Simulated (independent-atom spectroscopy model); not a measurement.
**X-ray reflectivity of Co / Nb / SiC**

Simulated: specular X-ray reflectivity by Parratt recursion with Névot-Croce roughness and Henke factors; no beam divergence or background; θ is the grazing angle of incidence, not 2θ. Photon energy 6930.3 eV; layers from the top.

```tsv
layer	density (g/cm³)	thickness (nm)	roughness of its top (nm)
Co	8.71	9.41	0.73
Nb	7.49	4.83	0.91
SiC	3.21	substrate	0.79
```

(θ (°), log₁₀ R): (0.100, 0.00), (0.150, -0.01), (0.200, -0.01), (0.250, -0.01), (0.300, -0.02), (0.350, -0.04), (0.400, -0.08), (0.450, -0.18), (0.500, -0.47), (0.550, -1.14), (0.600, -1.85), (0.650, -1.62), (0.700, -1.62), (0.750, -1.86), (0.800, -2.30), (0.850, -2.70), (0.900, -2.56), (0.950, -2.42), (1.000, -2.45), (1.050, -2.65), (1.100, -3.04), (1.150, -3.64), (1.200, -3.71), (1.250, -3.37), (1.300, -3.24), (1.350, -3.29), (1.400, -3.49), (1.450, -3.85), (1.500, -4.31), (1.550, -4.40), (1.600, -4.20), (1.650, -4.11), (1.700, -4.18), (1.750, -4.40), (1.800, -4.75), (1.850, -5.08), (1.900, -5.04), (1.950, -4.89), (2.000, -4.85), (2.050, -4.95), (2.100, -5.19), (2.150, -5.56), (2.200, -5.94), (2.250, -5.92), (2.300, -5.75), (2.350, -5.70), (2.400, -5.78), (2.450, -5.99), (2.500, -6.31), (2.550, -6.66)

The reflectivity stays below one half from 0.5° on. Away from its ends the grid shows 6 minima deeper than 0.02 in log₁₀ R, and log₁₀ R is -6.7 at 2.55°.
